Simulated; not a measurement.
# CsCl-type RaAg

Level of theory: DFT, PBE, scalar-relativistic, no spin polarisation; plane waves to 600 eV with PAW datasets, Γ-centred 8×8×8 mesh, 0.05 eV Gaussian smearing. The datasets are the program's generated set soft_2.

```yaml
crystal:
  lattice:
    - [4.24524, 0.00000, 0.00000]
    - [0.00000, 4.24524, 0.00000]
    - [0.00000, 0.00000, 4.24524]
  atoms:
    - { symbol: Ra, position: [0.00000, 0.00000, 0.00000] }
    - { symbol: Ag, position: [0.50000, 0.50000, 0.50000] }
```

The start was a prototype's sites filled with these elements, not a measured cell.

Cell and atoms are those of this level's equilibrium.

The cell has space group Pm-3m (read at 0.01 Å). In it the stress is -0.03, -0.03, -0.03, 0.00, 0.00, 0.00 GPa and the largest force component 0.000 eV/Å. Each change below starts from this cell, without further relaxation. Stress is in GPa, positive in compression, in the order xx, yy, zz, yz, xz, xy; energies are counted from the cell above and are free energies with the smearing's entropy, which match forces and stress in a metal.

What happens when atom 1 (Ra) is moved by 0.05 Å along y?

The energy changes by 1.5 meV per cell, and the force on it along the shift is -0.062 eV/Å (−F/u = 1.24 eV/Å²). Stress: -0.02, -0.02, -0.02, 0.00, 0.00, 0.00.
```tsv
atom	Fx (eV/Å)	Fy	Fz
Ra1	0.000	-0.062	0.000
Ag2	0.000	0.062	0.000
```
In a harmonic crystal the energy would rise by −½F·u = ½ × 1.24 × 0.05² eV = 1.5 meV, which matches.

What happens when atom 1 (Ra) is moved by 0.05 Å along x?

The energy changes by 1.5 meV per cell, and the force on it along the shift is -0.062 eV/Å (−F/u = 1.24 eV/Å²). Stress: -0.02, -0.02, -0.02, 0.00, 0.00, 0.00.
| atom | Fx (eV/Å) | Fy | Fz |
| --- | --- | --- | --- |
| Ra1 | -0.062 | 0.000 | 0.000 |
| Ag2 | 0.062 | 0.000 | 0.000 |
In a harmonic crystal the energy would rise by −½F·u = ½ × 1.24 × 0.05² eV = 1.5 meV, which matches.

What stress follows from an engineering strain of 3 % in zz, atoms carried along?

-0.28, -0.28, -1.29, 0.00, 0.00, 0.00 GPa; the energy changes by 9.7 meV per cell.
The change of the stress over the strain gives a clamped-atom stiffness of about 42 GPa for this component, a secant value that lies under the elastic constant in tension and over it in compression, by several per cent for each per cent of strain.
In a harmonic crystal the energy would rise by V(½Cε² − σ₀ε), with σ₀ the stress of the unstrained cell, = 9.4 meV, which matches.

What stress follows from an engineering strain of -2 % in xy, atoms carried along?

-0.02, -0.02, -0.02, 0.00, 0.00, 0.23 GPa; the energy changes by 1.1 meV per cell.
The change of the stress over the strain gives a clamped-atom stiffness of about 11.5 GPa for this component.
In a harmonic crystal the energy would rise by V(½Cε² − σ₀ε), with σ₀ the stress of the unstrained cell, = 1.1 meV, which matches.

All atoms and the cell are disturbed at random:
```xyz
2
Lattice="4.3059 0.0146 0.0312 0.0146 4.2227 0.0054 0.0312 0.0054 4.2857" Properties=species:S:1:pos:R:3 pbc="T T T"
Ra    0.0008   -0.0077   -0.0045
Ag    2.1750    2.1291    2.1656
```
Give the energy change, the stress and the forces.

4.6 meV per cell; stress -0.68, 0.00, -0.51, -0.02, -0.16, -0.07 GPa.
```
atom  Fx (eV/Å)      Fy      Fz
 Ra1     -0.003   0.018   0.010
 Ag2      0.003  -0.018  -0.010
```

All atoms and the cell are disturbed at random:
```xyz
2
Lattice="4.2891 -0.0384 -0.0212 -0.0384 4.2468 0.0203 -0.0212 0.0203 4.2638" Properties=species:S:1:pos:R:3 pbc="T T T"
Ra   -0.1546   -0.0582    0.0312
Ag    2.2694    2.1725    2.1002
```
Give the energy change, the stress and the forces.

73.2 meV per cell; stress -0.17, 0.36, 0.29, -0.17, -0.06, 0.46 GPa.
```
atom  Fx (eV/Å)      Fy      Fz
 Ra1      0.382   0.184  -0.077
 Ag2     -0.382  -0.184   0.077
```

For elements this heavy, spin–orbit coupling would shift levels and gaps; it isn't included here.

Run times: 7 timed runs behind this (PBE single point; inputs of 2 atoms) needed 18 s to 1.7 min of wall time each (median 28 s), on 2 threads (processor not recorded). The program was a development build.
